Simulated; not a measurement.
**Screening candidate structures of ZrGe**

All numbers below come from DFT PBE, scalar-relativistic, plane waves, PAW. Each cell gets a short relaxation within its symmetry: 420 eV, a coarse mesh through Γ, smearing of 0.2 eV, at most 16 steps to 0.08 eV/Å and 0.8 GPa. No spin polarisation. Energies are free energies per atom, good to about 0.1 eV/atom between metallic cells, end volumes are rough, and groups of ends are read at 0.1 Å.

The candidates are structure types from databases with the species swapped, cells proposed by chemical analogy and random cells on Wyckoff sites, with guessed sizes.

```
 #                     made from                     sites  V start (Å³/atom)
 1             AgCl cell (Fm-3m)              Zr 4b; Ge 4a               15.7
 2           random sites (R-3m)              Zr 3a; Ge 3b               17.9
 3           random sites (Pmmn)              Zr 2a; Ge 2b               19.9
 4             LiPd cell (Pm-3m)              Zr 1a; Ge 1b               18.5
 5         random sites (P4_2mc)              Zr 2c; Ge 2b               18.8
 6         random sites (I4/mmm)              Zr 2a; Ge 2b               19.6
 7           random sites (R-3m)          Zr 6c, 3a; Ge 9d               22.3
 8           random sites (P3m1)              Zr 1a; Ge 1b               17.6
 9    proposed by analogy (Pnma)              Zr 4c; Ge 4c               17.2
10   proposed by analogy (Pm-3m)              Zr 1a; Ge 1b               17.2
11             GdAu cell (Pm-3m)              Zr 1b; Ge 1a               17.6
12    proposed by analogy (Cmcm)              Zr 4c; Ge 4c               17.5
13               MnO cell (Pmmn)              Zr 2b; Ge 2a               17.7
14                ZnAg cell (Cm)              Zr 2a; Ge 2a               16.3
15           random sites (Pmmm)          Zr 1b, 1h; Ge 2n               21.0
16   proposed by analogy (P2_13)              Zr 4a; Ge 4a               17.2
17            MnAl cell (P4/mmm)              Zr 1d; Ge 1a               17.0
18  proposed by analogy (P4/mmm)              Zr 1a; Ge 1d               17.2
19            VP cell (P6_3/mmc)              Zr 2c; Ge 2a               14.7
20         random sites (P4/mmm)      Zr 1a, 2h; Ge 1b, 2f               19.1
21              MnS cell (Fm-3m)              Zr 4a; Ge 4b               17.7
22         random sites (P4/mmm)  Zr 1a, 1c, 1d; Ge 2g, 1b               22.0
23            ZrIn cell (P4/mmm)              Zr 1a; Ge 1d               18.7
24    proposed by analogy (Pnma)              Zr 4c; Ge 4c               17.6
25         random sites (I4/mmm)              Zr 2b; Ge 2a               18.3
```

Problem. What does the screen give?

Solution. The lowest end has space group Pnma (No. 62) and 19.1 Å³/atom; only candidate 24 reaches it. The lowest start before relaxing, candidate 6, ends close behind. 3 other ends lie within 0.1 eV/atom of it, so the top isn't resolved yet.

| # | E start (eV/atom) | E end (eV/atom) | end group | V end (Å³/atom) | finished | same end as |
| --- | --- | --- | --- | --- | --- | --- |
| 24 | 0.25 | 0.00 | Pnma | 19.1 | yes | - |
| 12 | 0.15 | 0.01 | Cmcm | 19.0 | yes | - |
| 13 | 0.25 | 0.06 | Fm-3m | 20.4 | yes | - |
| 3 | 0.79 | 0.06 | Immm | 20.5 | yes | 13 |
| 25 | 0.47 | 0.07 | Fm-3m | 20.5 | yes | 13 |
| 1 | 0.68 | 0.07 | Fm-3m | 20.5 | yes | 13 |
| 6 | 0.12 | 0.07 | Fm-3m | 20.7 | yes | 13 |
| 21 | 0.25 | 0.07 | Fm-3m | 20.5 | yes | 13 |
| 2 | 0.28 | 0.07 | R-3m | 20.6 | yes | 13 |
| 19 | 1.32 | 0.08 | P6_3/mmc | 20.5 | yes | - |
| 9 | 0.90 | 0.24 | Cmcm | 21.5 | yes | - |
| 23 | 0.32 | 0.26 | P4/mmm | 18.9 | yes | - |
| 18 | 0.38 | 0.26 | P4/mmm | 18.9 | yes | 23 |
| 17 | 0.36 | 0.26 | P4/mmm | 19.0 | yes | 23 |
| 16 | 0.46 | 0.27 | P2_13 | 19.8 | yes | - |
| 14 | 0.63 | 0.36 | P-6m2 | 19.7 | yes | - |
| 15 | 1.93 | 0.36 | Pmmm | 20.3 | yes | - |
| 7 | 4.17 | 0.37 | R-3m | 19.5 | yes | - |
| 11 | 0.44 | 0.39 | Pm-3m | 19.2 | yes | - |
| 4 | 0.40 | 0.39 | Pm-3m | 19.3 | yes | 11 |
| 10 | 0.48 | 0.39 | Pm-3m | 19.3 | yes | 11 |
| 8 | 1.41 | 0.39 | P-6m2 | 22.4 | yes | - |
| 20 | 4.54 | 0.87 | P4/mmm | 24.5 | yes | - |
| 5 | 3.78 | 1.32 | P4_2/mmc | 29.0 | yes | - |
| 22 | 3.31 | 1.34 | P4/mmm | 25.5 | yes | - |

Energies count from the lowest end; groups are read at 0.1 Å. Ends are matched loosely, so a merged end can be a slightly distorted copy, and ends listed apart can be strained forms of one structure.

The runs shown took about 13 CPU minutes on AMD EPYC 7R43 64-Core Processor (Zen 3), a shared host. Some structure types and database cells were kept out of the candidates from the start, so a known form may be missing.
